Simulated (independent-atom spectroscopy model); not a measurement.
# Simulated characterisation of Al₆Fe

Density 3.535 g/cm³ (from a DFT-relaxed cell); formula mass 218 g/mol; mass fractions Al 74.3 %, Fe 25.7 %.

**Neutron scattering length density.** Calculated from tabulated bound coherent scattering lengths (real part) and cross sections, with absorption scaled as 1/v; nuclear scattering only.

Wavelength 4 Å.

```
Scattering length density                                : 2.95 × 10⁻⁶ Å⁻²
Critical q                                               : 0.0122 Å⁻¹
Absorption coefficient                                   : 0.0859 cm⁻¹
Incoherent coefficient                                   : 0.00439 cm⁻¹
N × coherent cross section (no crystal structure)        : 0.197 cm⁻¹
1/e length, absorption and incoherent                    : 111 mm
X-ray scattering length density at Cu Kα (rₑNΣf₁, Henke) : 28.7 × 10⁻⁶ Å⁻²
```

**Ion backscattering.** Calculated for a thin film: kinematic factor at the mean atomic weight, Rutherford cross section in the laboratory frame with L'Ecuyer screening, area = atoms × cross section. Energy loss, isotope splitting and nuclear resonances are left out, resolution is ideal, and atoms about as light as the ion give no peak.

Conditions: 1 MeV ⁴He ions, scattering angle 165°.

```csv
energy (keV),assignment,relative intensity,kinematic factor,cross section (b/sr)
556,Al,100.0,0.5556,0.866
754,Fe,68.6,0.7540,3.56
```
